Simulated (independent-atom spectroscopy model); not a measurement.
Model calculation of the refractive index n = 1 − δ + i β from Henke atomic scattering factors, independent atoms; the tables cover 30 eV to 30 keV.

The intended calculation: Li₂MoF₆, density 3.798 g/cm³, photon energy 1740 eV.

Problem. The run returned δ = 2.269e-01 and β = 2.761e-02. What was wrong with the input?

Solution. The density was typed in kg/m³, 1000 times too large, and δ and β scale with it. The sound input gives δ = 2.269e-04 and β = 2.761e-05. The typed input was:

```yaml
formula: Li2MoF6
density: 3798   # g/cm3
photon_energy: 1740   # eV
```
